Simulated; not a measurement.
CmRh2 in the MoPt2-type structure

The computed numbers are results of PBE+U (U_eff = 4 eV on Cm 5f), scalar-relativistic (collinear spin) in a plane-wave PAW code at 420 eV, 8×8×8 k-mesh, Gaussian smearing of 0.05 eV. The datasets are the program's generated set soft_2.

```
Cm Rh
1.0
    -1.56534    1.92452    4.79093
     1.56534   -1.92452    4.79093
     1.56534    1.92452   -4.79093
Cm Rh
1 2
Direct
  0.00000 0.00000 0.00000
  0.69763 0.69763 0.00000
  0.30237 0.30237 0.00000
```

The cell came from substitution into a structure type; no database entry of this phase was matched, which doesn't show that none exists.

Starting moments: Cm 7.6 μB on each such atom, all parallel.

The open shells were started in several ways at this geometry:
- carried from the relaxation
- from atoms, symmetry kept, no search for lower states
- from atoms, default search
- typed occupation matrices (real harmonics drawn at random), symmetry off
- typed occupation matrices (random orbitals), symmetry off
- from atoms, wider search

(1) Do they end in different states?

Answer:

(1) No. All 6 end within 0.5 meV/atom, with a gap of zero (metallic), spin moments Cm 6.87; Rh -0.19 μB and occupations Cm1 up: 0.99 0.99 1.00 1.00 1.00 1.00 1.00; Cm1 down: 0.01 0.01 0.01 0.01 0.01 0.02 0.02.

Scalar-relativistic only: spin–orbit splittings of the heavy atoms' levels are missing. Site moments are of spin, integrated over atomic spheres. The k-mesh is coarse, so small energy differences aren't converged.

Run times: 7 of the runs behind this (inputs of 3 atoms) took 15 s to 2.4 min of wall time each (median 25 s), on 2 threads (processor not recorded). Launch command: `dft run input.yaml --threads 2 --pin off --max-ram 2662MiB --backend cpu --events-out ev --progress --plain --runs-dir out`. The program was a development build.
